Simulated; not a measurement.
TiGe (rock salt, space group No. 225) at seven volumes, the unnamed program at the HSE06 level (PAW), scaled uniformly. One row is withheld.

```tsv
V (Å³/atom)	P (GPa)
15.617	13.50
16.132	8.23
16.647	?
17.162	-0.02
17.677	-3.37
18.192	-6.27
18.707	-8.76
```

Problem. Fit the shown pressures and predict the withheld one.

Solution. P = (3/2)B₀(x^(7/2) − x^(5/2))[1 + (3/4)(B′ − 4)(x − 1)] with x = (V₀/V)^(2/3). Least squares on the six rows gives V₀ = 17.155 Å³/atom, B₀ = 120 GPa, B′ = 3.88. At V = 16.647, x = 1.0202 and P = 3.82 GPa. The run itself gave 3.80 GPa.

Space group Fm-3m (rock salt). The cell is a constructed one: a structure type filled with these elements; neither database checked (COD, Materials Project) lists it. Whether it is the stable phase at ambient conditions was not checked. The HSE06 relaxation kept the symmetry of its start; whether a distortion lowers the energy is not shown. The run is not spin-polarised. The hybrid run found no gap, on a coarse k-mesh.

Potentials: the later of the program's two PAW sets.
